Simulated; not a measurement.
Input file for the program:

Input:
```yaml
crystal:
  lattice:
    - [-3.3540130829, 3.3540130829, 3.3540130829]
    - [3.3540130829, -3.3540130829, 3.3540130829]
    - [3.3540130829, 3.3540130829, -3.3540130829]
  atoms:
    - { symbol: Hf, position: [0.25, 0.625, 0.375] }
    - { symbol: Hf, position: [0.75, 0.875, 0.125] }
    - { symbol: Hf, position: [0.375, 0.25, 0.625] }
    - { symbol: Hf, position: [0.125, 0.75, 0.875] }
    - { symbol: Hf, position: [0.625, 0.375, 0.25] }
    - { symbol: Hf, position: [0.875, 0.125, 0.75] }
    - { symbol: N, position: [0.1296828067, 0.1296828067, 0.1296828067] }
    - { symbol: N, position: [0.5, 0.0, 0.3703171933] }
    - { symbol: N, position: [0.0, 0.3703171933, 0.5] }
    - { symbol: N, position: [0.3703171933, 0.5, 0.0] }
    - { symbol: N, position: [0.6296828067, 0.6296828067, 0.6296828067] }
    - { symbol: N, position: [0.5, 0.0, 0.8703171933] }
    - { symbol: N, position: [0.8703171933, 0.5, 0.0] }
    - { symbol: N, position: [0.0, 0.8703171933, 0.5] }
kpoints:
  mp_grid: { grid: [6, 6, 6] }
  band_path:
    path:
      - [[0.0, 0.0, 0.0], [0.5, -0.5, 0.5], [0.0, 0.0, 0.5], [0.0, 0.0, 0.0], [0.25, 0.25, 0.25], [0.5, -0.5, 0.5]]  # Γ-H-N-Γ-P-H
      - [[0.25, 0.25, 0.25], [0.0, 0.0, 0.5]]  # P-N
      - [VBM, CBM]
    npoints: 10
hamiltonian:
  xc: r2scan
  pseudopotentials: { kind: paw }
scf:
  n_extra_bands: 28
  convergence: { dr2_threshold: 0.0000000001 }
  occupations: { method: fixed }
checkpoint: { write: static.run }
output:
  forces: true
  stress: true
  eigenvalues: true
  cutoff_correction: 700 eV
  dos:
    e_range: [-15.0, 12.0]
    de: 0.05
    nscf_kmesh: { grid: [9, 9, 9] }
    projected: { site_lists: { cell: [Hf, N] } }
```

Output (shortened):

```
Pseudopotential: Hf, paw, valence charge 26
Pseudopotential: N, paw, valence charge 5
Functional definition: r2SCAN
Crystal: 14 atoms, lattice volume = 150.923 Å³
Basis set: ecut = 500 eV, 3805 PW (Γ), exchange–correlation on 180×180×180 points (64 copies of the dense FFT grid, shifted against one another)
Bands: 126, of which v1, the nominal top of the filled ones, is band 98 counted from 1 (97 counted from 0)
Symmetry: 24 space group operations
Space group: I-43d (ITA 220), of the structure as read, at distance tolerance 5.3e-5 Å
k-points: 16 of 216 (time reversal used)
SCF iter   1: F=—  HF=-97501.512015 eV  |F-HF|=—  |Δ(HF+E_count)|=         —  Δρ=1.16e-2  dr2=1.58e-1  dr2_τ=1.08e0  ethr=1.77e-3  ⟨swp⟩=4.6  Hψ=5439  notcnv=0  defer=391
preconditioner: auto → Resta (q_TF=auto, 2.850 Å⁻¹)
SCF iter   2: F=—  HF=-97501.902502 eV  |F-HF|=—  |Δ(HF+E_count)|=   3.90e-1  Δρ=7.17e-3  dr2=7.12e-2  dr2_τ=5.34e-3  ethr=8.04e-5  ⟨swp⟩=2.0  Hψ=3932  notcnv=0  defer=404
SCF iter   3: F=—  HF=-97501.896643 eV  |F-HF|=—  |Δ(HF+E_count)|=   5.86e-3  Δρ=4.34e-3  dr2=1.34e-2  dr2_τ=2.61e-3  ethr=3.63e-5  ⟨swp⟩=2.0  Hψ=2850  notcnv=0  defer=411
SCF iter   4: F=—  HF=-97501.898835 eV  |F-HF|=—  |Δ(HF+E_count)|=   2.19e-3  Δρ=1.38e-3  dr2=1.44e-3  dr2_τ=2.26e-4  ethr=6.85e-6  ⟨swp⟩=3.0  Hψ=3166  notcnv=0  defer=411
SCF iter   5: F=—  HF=-97501.899392 eV  |F-HF|=—  |Δ(HF+E_count)|=   5.57e-4  Δρ=1.99e-4  dr2=4.10e-5  dr2_τ=4.79e-6  ethr=7.36e-7  ⟨swp⟩=2.8  Hψ=3099  notcnv=0  defer=411
SCF iter   6: F=—  HF=-97501.899429 eV  |F-HF|=—  |Δ(HF+E_count)|=   3.69e-5  Δρ=5.26e-5  dr2=3.36e-6  dr2_τ=3.32e-7  ethr=2.09e-8  ⟨swp⟩=2.0  Hψ=2889  notcnv=0  defer=359
SCF iter   7: F=—  HF=-97501.899604 eV  |F-HF|=—  |Δ(HF+E_count)|=   1.75e-4  Δρ=9.20e-6  dr2=9.79e-8  dr2_τ=5.66e-9  ethr=1.72e-9  ⟨swp⟩=2.0  Hψ=3164  notcnv=0  defer=359
SCF iter   8: F=—  HF=-97501.899604 eV  |F-HF|=—  |Δ(HF+E_count)|=   1.01e-7  Δρ=1.58e-6  dr2=3.82e-9  dr2_τ=3.26e-10  ethr=5.00e-11  ⟨swp⟩=2.0  Hψ=3225  notcnv=0  defer=359
SCF iter  10: F=-97501.899604 eV  HF=-97501.899604 eV  |F-HF|=1.02e-10  |Δ(HF+E_count)|=  1.16e-10  Δρ=7.06e-8  dr2=5.26e-12  dr2_τ=6.91e-13  ethr=1.00e-12  ⟨swp⟩=10.1  Hψ=9886  notcnv=0
SCF 1 converged in 10 iterations: F = -97501.899604 eV  dr2 = 5.26e-12
NSCF: frozen V_eff on 16 k-points
NSCF: frozen V_eff on 16 k-points
NSCF: frozen V_eff on 2 k-points
NSCF: frozen V_eff on 2 k-points
NSCF: frozen V_eff on 2 k-points
NSCF: frozen V_eff on 2 k-points
NSCF: frozen V_eff on 2 k-points
NSCF: frozen V_eff on 73 k-points
NSCF: frozen V_eff on 35 k-points
SCF converged after 10 iterations
Free energy (F): -97501.899604 eV
Harris-Foulkes:  -97501.899604 eV  (|F-HF|=1.02e-10)
Internal energy: -97501.899604 eV  (E = F + TS)
E sigma→0 (E₀):  -97501.899604 eV
Estimated correction to a cutoff of 700 eV: -0.022132 eV
Fermi energy:    21.023595 eV
--- Per-component energies (eV) ---
  E_band       = 855.532033
  E_kinetic    = 3594.815370
  E_local      = -29199.427006  (includes V_loc(G=0)·N_el)
  E_nonlocal   = -7126.131042
  E_hartree    = 13766.227013
  E_xc         = -2187.740855
  E_vxc        = -2447.611254  (∫ρ·V_xc dr)
  E_paw        = -42740.975353  (= ΣΔE_a)
  E_vpaw       = 8377.651929  (= ΣTr[D̂ρ^β])
  E_aug_tail   = 0.000143  (compensation charges beyond the density's cutoff)
  E_vtau       = 123.780024  (kinetic-family band-sum trace: ∫τ·v_τ [+ j·A + Jᵃ·Aᵃ] dr)
  E_ewald      = -33610.360488
  E_core_change = 1.692614  (= ΣΔE_core)
  E_smearing   =  0.000000  (= −TS)
  E_closure    =  0.000000  (closes the sum)
  Σ components = -97501.899604   (vs F -97501.899604, Δ=0.00e0)
  [band-id]    e_kinetic+e_local+e_nonlocal+2·e_hartree+e_vxc+e_vpaw+e_augmentation_tail+e_vtau = 855.532190   (vs E_band 855.532033, Δ=1.57e-4)
--- Forces (eV/Å), atoms counted from 1 ---
  atom   1  Hf     0.00000000     0.00000000     0.00000000
  atom   2  Hf     0.00000000     0.00000000     0.00000000
  atom   3  Hf     0.00000000     0.00000000     0.00000000
  atom   4  Hf     0.00000000     0.00000000     0.00000000
  atom   5  Hf     0.00000000     0.00000000     0.00000000
  atom   6  Hf     0.00000000     0.00000000     0.00000000
  atom   7  N     -0.00104293    -0.00104293    -0.00104293
  atom   8  N      0.00104293     0.00104293    -0.00104293
  atom   9  N      0.00104293    -0.00104293     0.00104293
  atom  10  N     -0.00104293     0.00104293     0.00104293
  atom  11  N     -0.00104293    -0.00104293    -0.00104293
  atom  12  N      0.00104293     0.00104293    -0.00104293
  atom  13  N     -0.00104293     0.00104293     0.00104293
  atom  14  N      0.00104293    -0.00104293     0.00104293
  max |Σ_I F_I| component: 1.03e-16 eV/Å
--- Stress (GPa, compression-positive) ---
       -0.028567       0.000000       0.000000
        0.000000      -0.028567       0.000000
        0.000000       0.000000      -0.028567
  P = ⅓ Tr σ = -0.0286 GPa (-0.286 kbar)
--- Band table (eV; the first three rows and the last of 16) ---
  k-point 0: bands = ["-42.3132", "-42.2573", "-42.2573", "-42.2573", "-42.2366", "-42.2366", "-10.7554", "-10.7554", "-10.7554", "-10.6607", "-10.6607", "-10.6607", "-10.6471", "-10.2811", "-10.2811", "-10.2664", "-10.2664", "-10.2664", "-10.0761", …
  k-point 1: bands = ["-42.3089", "-42.2596", "-42.2577", "-42.2576", "-42.2377", "-42.2366", "-10.7777", "-10.7692", "-10.7324", "-10.7062", "-10.6087", "-10.6033", "-10.5721", "-10.3792", "-10.3315", "-10.2650", "-10.2109", "-10.1787", "-10.1359", …
  k-point 2: bands = ["-42.2975", "-42.2681", "-42.2586", "-42.2583", "-42.2387", "-42.2371", "-10.7838", "-10.7816", "-10.6915", "-10.6636", "-10.6039", "-10.5172", "-10.4551", "-10.4268", "-10.3597", "-10.2982", "-10.2562", "-10.1724", "-10.1516", …
  k-point 15: bands = ["-42.2598", "-42.2598", "-42.2598", "-42.2598", "-42.2598", "-42.2598", "-10.6050", "-10.6050", "-10.6050", "-10.6050", "-10.6050", "-10.6050", "-10.5152", "-10.5152", "-10.2054", "-10.2054", "-10.2054", "-10.2054", "-10.2054", …
```

Cost: around 5 core-minutes (rough) on shared cores.

The cell was relaxed with r²SCAN under the symmetry of its start. The run is not spin-polarised. Spin–orbit coupling is left out wherever it is not named.

Potentials: the later of the program's two PAW sets.

The program is a plane-wave DFT code.
